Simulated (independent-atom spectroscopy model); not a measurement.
## Electron backscattering and penetration of GdSBr

Material: GdSBr, density 5.581 g/cm³ (from a DFT-relaxed cell). Simulated by single-scattering Monte Carlo in a thick homogeneous target (6000 tracks per energy, so values carry statistical noise): Dirac partial-wave elastic cross sections of free atoms and continuous slowing down by the Joy-Luo formula, without straggling or secondary electrons. Tracks are followed down to 3 % of the beam energy or 100 eV, whichever is larger.

Beam tilt 45° from the normal.

```csv
beam (keV),backscatter coefficient,mean exit energy / beam energy,depth holding 99 % of tracks (nm),median deposition depth (nm),radius holding 90 % of exits (nm)
5,0.46,0.74,180,49,100
15,0.49,0.77,1000,280,570
20,0.50,0.77,1600,450,930
```

Run: 1.2 s of CPU time on 1 thread of Intel(R) Xeon(R) Processor @ 2.60GHz (shared host), peak memory 0.87 GiB.
